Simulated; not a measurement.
YSi$_{2}$Ru$_{2}$:
```cif
data_Ru4Si4Y2
_chemical_formula_sum 'Y2 Ru4 Si4'
_space_group_name_H-M_alt 'I4/mmm'
_space_group_IT_number 139
_space_group_name_Hall '-I 4 2'
_cell_length_a 4.17857
_cell_length_b 4.17857
_cell_length_c 9.59202
_cell_angle_alpha 90.000
_cell_angle_beta 90.000
_cell_angle_gamma 90.000
loop_
_atom_site_label
_atom_site_type_symbol
_atom_site_symmetry_multiplicity
_atom_site_Wyckoff_symbol
_atom_site_fract_x
_atom_site_fract_y
_atom_site_fract_z
_atom_site_occupancy
Y1 Y 2 a 0.00000 0.00000 0.00000 1
Ru1 Ru 4 d 0.00000 0.50000 0.25000 1
Si1 Si 4 e 0.00000 0.00000 0.36820 1
```
(The calculation used a cell of 5 atoms; values per cell refer to that cell.)

Relaxed at zero pressure with PBE (plane waves, PAW).

Question: The volume is raised by 6 % and shape and atoms relax at that volume. What pressure results, and how do the axes share the change?

Answer: -7.5 GPa; a 1.7 %, b 1.7 %, c 2.6 %; the energy rises by 25 meV/atom.

Question: Give the new structure.

Answer: 
Space group I4/mmm (No. 139); a = 4.2478 Å, b = 4.2478 Å, c = 9.8390 Å, α = 90.00°, β = 90.00°, γ = 90.00°

| atom | site | symmetry | x | y | z |
|---|---|---|---|---|---|
| Y | 2a | 4/mmm | 0.0000 | 0.0000 | 0.0000 |
| Ru | 4d | -4m2 | 0.0000 | 0.5000 | 0.2500 |
| Si | 4e | 4mm | 0.0000 | 0.0000 | 0.3647 |

The phase is kept; no other phase was compared at this pressure.

The workflow started from an entry of the Crystallography Open Database (COD). Its standing as an ambient phase is unchecked. The PBE relaxation kept the symmetry of its start; its stability against distortions is not shown here. The run is not spin-polarised.

Potentials: the later of the program's two PAW sets.
